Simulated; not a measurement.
A run. Input:

Input:
```yaml
crystal:
  lattice:
    - [4.0268434842, 0.0, 0.0]
    - [-2.0134217421, 3.4873487544, 0.0]
    - [0.0, 0.0, 9.7536670218]
  atoms:
    - { symbol: Y, position: [0.3333333333, 0.6666666667, 0.1641735692] }
    - { symbol: Y, position: [0.6666666667, 0.3333333333, 0.8358264308] }
    - { symbol: Y, position: [0.0, 0.0, 0.5] }
    - { symbol: Ge, position: [0.0, 0.0, 0.0] }
    - { symbol: S, position: [0.3333333333, 0.6666666667, 0.6587538531] }
    - { symbol: S, position: [0.6666666667, 0.3333333333, 0.3412461469] }
kpoints:
  mp_grid: { grid: [12, 12, 5] }
  band_path:
    path:
      - [[0.0, 0.0, 0.0], [0.5, 0.0, 0.0], [0.3333333333, 0.3333333333, 0.0], [0.0, 0.0, 0.0], [0.0, 0.0, 0.5], [0.5, 0.0, 0.5], [0.3333333333, 0.3333333333, 0.5], [0.0, 0.0, 0.5]]  # Γ-M-K-Γ-A-L-H-A
      - [[0.5, 0.0, 0.5], [0.5, 0.0, 0.0]]  # L-M
      - [[0.3333333333, 0.3333333333, 0.5], [0.3333333333, 0.3333333333, 0.0]]  # H-K
    npoints: 12
hamiltonian:
  xc: r2scan
  pseudopotentials: { kind: paw }
scf:
  n_extra_bands: 12
  convergence: { dr2_threshold: 0.0000000001 }
  occupations: { method: gaussian, width: 0.05 }
checkpoint: { write: metal.run }
output:
  forces: true
  stress: true
  eigenvalues: true
  cutoff_correction: 700 eV
  dos:
    e_range: [-15.0, 12.0]
    de: 0.05
    nscf_kmesh: { grid: [18, 18, 7] }
    projected: { site_lists: { cell: [Ge, S, Y] } }
```

Output (shortened):

```
Pseudopotential: Y, paw, valence charge 11
Pseudopotential: Ge, paw, valence charge 14
Pseudopotential: S, paw, valence charge 6
Functional definition: r2SCAN
Crystal: 6 atoms, lattice volume = 136.971 Å³
Basis set: ecut = 500 eV, 3485 PW (Γ), exchange–correlation on 120×120×288 points (64 copies of the dense FFT grid, shifted against one another)
Bands: 42, of which v1, the nominal top of the filled ones, is band 30 counted from 1 (29 counted from 0)
Symmetry: 12 space group operations
Space group: P-3m1 (ITA 164), of the structure as read, at distance tolerance 5.2e-5 Å
k-points: 81 of 720
SCF iter   1: F=—  HF=-17705.016333 eV  |F-HF|=—  |Δ(HF+E_count)|=         —  Δρ=8.16e-3  dr2=5.38e-1  dr2_τ=3.10e-2  ethr=1.77e-3  ⟨swp⟩=6.0  Hψ=13150  notcnv=0  defer=26
preconditioner: auto → Resta (q_TF=auto, 2.371 Å⁻¹)
SCF iter   2: F=—  HF=-17705.067758 eV  |F-HF|=—  |Δ(HF+E_count)|=   5.14e-2  Δρ=3.94e-3  dr2=3.20e-2  dr2_τ=2.43e-3  ethr=9.12e-4  ⟨swp⟩=2.4  Hψ=5337  notcnv=0  defer=494
preconditioner: auto → Kerker (q_TF=auto, 2.371 Å⁻¹)
SCF iter   3: F=—  HF=-17705.065873 eV  |F-HF|=—  |Δ(HF+E_count)|=   1.88e-3  Δρ=2.38e-3  dr2=1.21e-2  dr2_τ=2.08e-4  ethr=5.42e-5  ⟨swp⟩=2.4  Hψ=4420  notcnv=0  defer=494
SCF iter   4: F=—  HF=-17705.065686 eV  |F-HF|=—  |Δ(HF+E_count)|=   1.87e-4  Δρ=1.06e-3  dr2=2.17e-3  dr2_τ=2.75e-5  ethr=2.06e-5  ⟨swp⟩=2.0  Hψ=4334  notcnv=0  defer=494
SCF iter   5: F=—  HF=-17705.065014 eV  |F-HF|=—  |Δ(HF+E_count)|=   6.72e-4  Δρ=2.98e-4  dr2=2.27e-4  dr2_τ=3.38e-6  ethr=3.67e-6  ⟨swp⟩=2.0  Hψ=4797  notcnv=0  defer=494
SCF iter   6: F=—  HF=-17705.065035 eV  |F-HF|=—  |Δ(HF+E_count)|=   2.16e-5  Δρ=6.41e-5  dr2=1.30e-5  dr2_τ=6.31e-7  ethr=3.85e-7  ⟨swp⟩=2.0  Hψ=4374  notcnv=0  defer=494
SCF iter   7: F=—  HF=-17705.065036 eV  |F-HF|=—  |Δ(HF+E_count)|=   1.02e-6  Δρ=2.20e-5  dr2=1.47e-6  dr2_τ=4.17e-8  ethr=2.20e-8  ⟨swp⟩=2.0  Hψ=3761  notcnv=0  defer=494
SCF iter   8: F=—  HF=-17705.065038 eV  |F-HF|=—  |Δ(HF+E_count)|=   1.42e-6  Δρ=5.27e-6  dr2=6.59e-8  dr2_τ=4.46e-9  ethr=2.50e-9  ⟨swp⟩=2.0  Hψ=4254  notcnv=0  defer=494
SCF iter  11: F=-17705.065038 eV  HF=-17705.065038 eV  |F-HF|=1.09e-11  |Δ(HF+E_count)|=  2.73e-10  Δρ=1.39e-7  dr2=4.94e-11  dr2_τ=2.28e-12  ethr=1.00e-12  ⟨swp⟩=10.3  Hψ=15212  notcnv=0
SCF 1 converged in 11 iterations: F = -17705.065038 eV  dr2 = 4.94e-11
NSCF: frozen V_eff on 111 k-points
NSCF: frozen V_eff on 229 k-points
SCF converged after 11 iterations
Free energy (F): -17705.065038 eV
Harris-Foulkes:  -17705.065038 eV  (|F-HF|=1.09e-11)
Internal energy: -17705.062771 eV  (E = F + TS)
E sigma→0 (E₀):  -17705.063904 eV
Entropy (-TS):   -0.002267 eV (-0.378 meV/atom)
Estimated correction to a cutoff of 700 eV: -0.007937 eV
Fermi energy:    11.042634 eV
--- Per-component energies (eV) ---
  E_band       = -434.068607
  E_kinetic    = 1246.150206
  E_local      = -4655.020625  (includes V_loc(G=0)·N_el)
  E_nonlocal   = 623.698751
  E_hartree    = 1858.311228
  E_xc         = -763.130078
  E_vxc        = -931.138481  (∫ρ·V_xc dr)
  E_paw        = -11777.152008  (= ΣΔE_a)
  E_vpaw       = -483.180896  (= ΣTr[D̂ρ^β])
  E_aug_tail   = 0.000027  (compensation charges beyond the density's cutoff)
  E_vtau       = 48.799756  (kinetic-family band-sum trace: ∫τ·v_τ [+ j·A + Jᵃ·Aᵃ] dr)
  E_ewald      = -4236.153111
  E_core_change = -1.767160  (= ΣΔE_core)
  E_smearing   = -0.002267  (= −TS)
  E_closure    = 0.000000  (closes the sum)
  Σ components = -17705.065038   (vs F -17705.065038, Δ=0.00e0)
  [band-id]    e_kinetic+e_local+e_nonlocal+2·e_hartree+e_vxc+e_vpaw+e_augmentation_tail+e_vtau = -434.068807   (vs E_band -434.068607, Δ=-2.00e-4)
--- Forces (eV/Å), atoms counted from 1 ---
  atom   1  Y      0.00000000     0.00000000     0.00055722
  atom   2  Y      0.00000000     0.00000000    -0.00055722
  atom   3  Y      0.00000000     0.00000000     0.00000000
  atom   4  Ge     0.00000000     0.00000000     0.00000000
  atom   5  S      0.00000000     0.00000000    -0.00017805
  atom   6  S      0.00000000     0.00000000     0.00017805
  max |Σ_I F_I| component: 0.0 eV/Å
--- Stress (GPa, compression-positive) ---
        0.001092       0.000000       0.000000
        0.000000       0.001092       0.000000
        0.000000       0.000000       0.001930
  P = ⅓ Tr σ = 0.0014 GPa (0.014 kbar)
--- Band table (eV; the first three rows and the last of 81) ---
  k-point 0: bands = ["-34.4422", "-33.2363", "-33.2256", "-13.8763", "-13.7328", "-13.7328", "-12.8291", "-12.8291", "-12.7926", "-12.5955", "-12.5826", "-12.5826", "-12.5443", "-12.5172", "-12.5172", "-12.3104", "-12.3104", "-4.2497", "-3.5969", "2.1836", …
  k-point 1: bands = ["-34.4422", "-33.2363", "-33.2256", "-13.8766", "-13.7328", "-13.7328", "-12.8291", "-12.8291", "-12.7893", "-12.5994", "-12.5826", "-12.5826", "-12.5436", "-12.5172", "-12.5172", "-12.3103", "-12.3103", "-4.2438", "-3.6045", "2.2095", …
  k-point 2: bands = ["-34.4422", "-33.2364", "-33.2256", "-13.8770", "-13.7328", "-13.7328", "-12.8291", "-12.8291", "-12.7836", "-12.6059", "-12.5826", "-12.5826", "-12.5425", "-12.5173", "-12.5173", "-12.3103", "-12.3103", "-4.2338", "-3.6170", "2.2538", …
  k-point 80: bands = ["-34.4291", "-33.2183", "-33.2183", "-13.8787", "-13.8787", "-13.8030", "-12.8527", "-12.8527", "-12.7090", "-12.7090", "-12.6976", "-12.6259", "-12.5700", "-12.5403", "-12.5403", "-12.3585", "-12.3585", "-3.5960", "-3.5960", "3.3084", …
```

Cost: roughly 2.1 core-minutes on shared cores.

The first step of the workflow began from a Materials Project structure, measured or hypothetical; the Crystallography Open Database copy checked does not list it. Its standing as an ambient phase is unchecked. Symmetry was held in the r²SCAN relaxation; its stability against distortions is not shown here. No spin polarisation was allowed. With an odd number of electrons in the cell and no spin polarisation, the count alone makes it a metal. Scalar-relativistic: spin–orbit coupling is off unless named, which matters more the heavier the elements.

Potentials: the later of the program's two PAW sets.

The program is a plane-wave DFT code.
